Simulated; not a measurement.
## Zr2SeS6: molecular dynamics

Launch command:

```bash
dft run input.yaml --threads 2 --pin off --max-ram 2560MiB --backend cpu --events-out ev --progress --plain --runs-dir out
```

The input file (plane waves):

```yaml
crystal:
  lattice:
    - [5.286405, -0.070197, 0.003072]
    - [-0.048917, 3.679471, -0.054892]
    - [-1.199971, -0.120412, 9.201839]
  atoms:
    - { symbol: S, position: [0.889303, 0.755148, 0.166284] }
    - { symbol: S, position: [0.112027, 0.249234, 0.832096] }
    - { symbol: S, position: [0.458812, 0.738683, 0.177238] }
    - { symbol: S, position: [0.549034, 0.240446, 0.826506] }
    - { symbol: Zr, position: [0.711102, 0.242893, 0.347355] }
    - { symbol: Zr, position: [0.288526, 0.748173, 0.66289] }
    - { symbol: S, position: [0.772549, 0.764166, 0.554066] }
    - { symbol: S, position: [0.230499, 0.240168, 0.443731] }
    - { symbol: Se, position: [0.089969, 0.236925, 0.087668] }
kpoints:
  mp_grid: { grid: [3, 4, 2] }
magnetization:
  spin_polarized: false
scf:
  occupations: { method: gaussian, width: 0.1 }
  max_iter: 80
hamiltonian:
  pseudopotentials: { kind: paw }
  xc: pbe
basis:
  ecutwfc: "520 ev"
md:
  timestep: 1.0
  n_steps: 8
  ensemble: nve
  temperature: 1200.0
  initial_velocities: maxwell_boltzmann
  seed: 483289
```

Origin of the cell: a cell with a point defect, so it need not be a known compound.

Output (shortened):

```
Error: YAML parse error: error: line 27 column 12: unknown unit factor `ev` — a unit is read by its exact case: `eV` is a unit here, `ev` is not
  --> <input>:27:12
   |
25 |   xc: pbe
26 | basis:
27 |   ecutwfc: "520 ev"
   |            ^ unknown unit factor `ev` — a unit is read by its exact case: `eV` is a unit here, `ev` is not
28 | md:
29 |   timestep: 1.0
   |
```

The program refused the input.

The run behind this (9 atoms in its input) lasted 0.02 s of wall time on 2 threads of Arm Neoverse V1. The host was shared with other jobs. The program was a development build.
